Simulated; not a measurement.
LiCl:
```
CELL_PARAMETERS angstrom
      0.00000     2.57514     2.57514
      2.57514     0.00000     2.57514
      2.57514     2.57514     0.00000
ATOMIC_POSITIONS crystal
  Li 0.00000 0.00000 0.00000
  Cl 0.50000 0.50000 0.50000
```

Relaxed with PBE.

Give charges and volumes of the independent atoms from Bader basins, PBE (plane waves, PAW).



```tsv
atom	Bader charge (e)	Bader volume (Å³)
Li1	+0.90	3.8
Cl2	-0.90	30.4
```

Space group Fm-3m (rock salt). The PBE relaxation kept the symmetry of its start; phonons on a q-mesh show no instability.

Potentials: the later of the program's two PAW sets.
